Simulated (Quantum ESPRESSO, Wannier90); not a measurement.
**PbI$_{2}$ (R-3m), plane waves to Wannier functions**

```xyz
3
Lattice="-2.3133 4.0068 0.0000 -4.6266 0.0000 0.0000 -2.3133 1.3356 7.3479" Properties=species:S:1:pos:R:3 pbc="T T T"
Pb     0.0000     0.0000     0.0000
I     -2.3133     1.3356     1.8667
I      2.3133    -1.3356    -1.8667
```

Structure: Materials Project mp-22883, symmetrised, not relaxed again. COD (Crystallography Open Database) has the formula in 4 space groups, this one among them (matched by group alone). Computed values, not measurements, from PBEsol: Quantum ESPRESSO (norm-conserving PseudoDojo potentials, cutoff 56 Ry, no spin polarisation, no spin-orbit coupling) on a Γ-centred 8×8×8 mesh, then Wannier90. Density: 8×8×8 mesh, cold smearing 0.01 Ry. Spin-orbit coupling is left out although heavy elements are present.

A tight-binding model is made by disentanglement and projection with no localisation steps (num_iter = 0), so the 12 orbitals stay atom-like: hydrogen-like Pb: s;p; I: s;p, axes along x, y, z; frozen window up to 3.78 eV relative to the valence-band maximum. It follows pw.x to 0.8 meV rms for states up to 3.3 eV relative to the valence-band maximum. Matrix elements depend on this choice of orbitals and windows.

The 45 largest hoppings ⟨m,0|H|n,R⟩ between different sites (one of each Hermitian pair; signs follow the real orbitals' lobes; the list may end inside a set of equal values):

| m | n | R | distance of the centres (Å) | t (eV) |
|---|---|---|---|---|
| Pb1 py | I3 py | 1 0 0 | 3.30 | 0.974 |
| I2 py | Pb1 py | 1 0 0 | 3.30 | 0.974 |
| Pb1 pz | I3 py | 1 0 0 | 3.30 | -0.946 |
| I2 py | Pb1 pz | 1 0 0 | 3.30 | -0.946 |
| Pb1 py | I3 pz | 1 0 0 | 3.28 | -0.897 |
| I2 pz | Pb1 py | 1 0 0 | 3.28 | -0.897 |
| I2 px | Pb1 pz | 0 1 0 | 3.28 | 0.819 |
| Pb1 pz | I3 px | 0 1 0 | 3.28 | 0.819 |
| I2 px | Pb1 pz | 0 0 0 | 3.28 | -0.819 |
| I3 px | Pb1 pz | 0 0 0 | 3.28 | -0.819 |
| Pb1 px | I3 pz | 0 1 0 | 3.28 | 0.777 |
| I2 pz | Pb1 px | 0 1 0 | 3.28 | 0.777 |
| I2 pz | Pb1 px | 0 0 0 | 3.28 | -0.777 |
| I3 pz | Pb1 px | 0 0 0 | 3.28 | -0.777 |
| Pb1 s | I3 py | 1 0 0 | 3.30 | 0.751 |
| I2 py | Pb1 s | 1 0 0 | 3.30 | -0.751 |
| Pb1 py | I3 s | 1 0 0 | 3.25 | -0.723 |
| I2 s | Pb1 py | 1 0 0 | 3.25 | 0.723 |
| I2 px | Pb1 s | 0 0 0 | 3.28 | -0.650 |
| I3 px | Pb1 s | 0 0 0 | 3.28 | 0.650 |
| Pb1 s | I3 px | 0 1 0 | 3.28 | -0.650 |
| I2 px | Pb1 s | 0 1 0 | 3.28 | 0.650 |
| Pb1 px | I3 px | 0 1 0 | 3.28 | 0.631 |
| I2 px | Pb1 px | 0 1 0 | 3.28 | 0.631 |
| I2 px | Pb1 px | 0 0 0 | 3.28 | 0.631 |
| I3 px | Pb1 px | 0 0 0 | 3.28 | 0.631 |
| I2 s | Pb1 px | 0 0 0 | 3.25 | 0.626 |
| I3 s | Pb1 px | 0 0 0 | 3.25 | -0.626 |
| Pb1 px | I3 s | 0 1 0 | 3.25 | 0.626 |
| I2 s | Pb1 px | 0 1 0 | 3.25 | -0.626 |
| Pb1 py | I3 px | 0 1 0 | 3.28 | 0.593 |
| I2 px | Pb1 py | 0 1 0 | 3.28 | 0.593 |
| Pb1 px | I3 py | 0 1 0 | 3.25 | 0.593 |
| I2 py | Pb1 px | 0 1 0 | 3.25 | 0.593 |
| I2 px | Pb1 py | 0 0 0 | 3.28 | -0.593 |
| I2 py | Pb1 px | 0 0 0 | 3.25 | -0.593 |
| I3 px | Pb1 py | 0 0 0 | 3.28 | -0.593 |
| I3 py | Pb1 px | 0 0 0 | 3.25 | -0.593 |
| I2 pz | Pb1 s | 0 0 0 | 3.28 | 0.523 |
| I3 pz | Pb1 s | 0 0 0 | 3.28 | -0.523 |
| Pb1 s | I3 pz | 0 1 0 | 3.28 | -0.523 |
| I2 pz | Pb1 s | 0 1 0 | 3.28 | 0.523 |
| Pb1 s | I3 pz | 1 0 0 | 3.28 | -0.523 |
| I2 pz | Pb1 s | 1 0 0 | 3.28 | 0.523 |
| I2 s | Pb1 pz | 0 0 0 | 3.25 | -0.512 |
